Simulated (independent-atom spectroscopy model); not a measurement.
## TiO₂: microprobe k-ratios

Material: TiO₂, density 4.23 g/cm³ (nominal value). Simulated microprobe data: single-scattering Monte Carlo (8000 tracks, Dirac elastic cross sections, Joy-Luo stopping), k-ratios against notional pure-element standards, absorption on the way out, no fluorescence or Coster-Kronig feeding. H to Be give no line. Absorption of lines under 1 keV comes from tables that are poor there, so their k-ratios are uncertain by tens of per cent; lines near an edge of the matrix are ill-defined too.

Beam 20 keV at normal incidence, take-off angle 40°.

```
 line  mass share (%)  k-ratio  k / mass fraction  escaping fraction  mean depth (nm)
Ti Kα            59.9    0.555               0.93               0.96              640
 O Kα            40.1   0.0529               0.13               0.06              780
```

Run: 0.75 s of CPU time on 1 thread of Intel(R) Xeon(R) Processor @ 2.60GHz (shared host), peak memory 0.87 GiB. The time includes the standards where they had not yet been cached.
